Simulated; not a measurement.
Problem. Each is relaxed and computed with r²SCAN in a plane-wave PAW code. Which is the only metal?
(A) AlV2C, P6_3/mmc (Al on 2d, V on 4f, C on 2a)
(B) SiC, wurtzite
(C) PrHSe, P6_3/mmc (Pr on 2c, H on 2d, Se on 2a)
(D) AlN, P4/mmm (Al on 1c, N on 1a)

Solution. A, AlV2C, P6_3/mmc (Al on 2d, V on 4f, C on 2a). AlV2C: metal; AlN: gap 0.85 eV (indirect); SiC: gap 2.65 eV (indirect); PrHSe: gap 0.63 eV. Caveat: open 4f shells can settle in a state that is not the lowest. Spin orders computed, not proven ground states: PrHSe, P6_3/mmc (Pr on 2c, H on 2d, Se on 2a) ferromagnetic. Constructed cells (a structure type filled with these elements, in neither database checked): AlN, P4/mmm (Al on 1c, N on 1a). Not the usual ambient phase: AlN, P4/mmm (Al on 1c, N on 1a). Standing as an ambient phase not checked: PrHSe, P6_3/mmc (Pr on 2c, H on 2d, Se on 2a). Began spin-polarised and lost the moments: AlV2C, P6_3/mmc (Al on 2d, V on 4f, C on 2a). Weakly bound layers, chains or molecules computed without a dispersion correction, so cells and soft constants are ill determined: AlN, P4/mmm (Al on 1c, N on 1a). Unstable at this level: AlN, P4/mmm (Al on 1c, N on 1a). All cells were relaxed under the symmetry of their starts (and spin orders); stability against distortions was not tested throughout. No Hubbard U is applied. Scalar-relativistic: spin–orbit coupling is off unless named, which matters more the heavier the elements.

Potentials: the later of the program's two PAW sets.
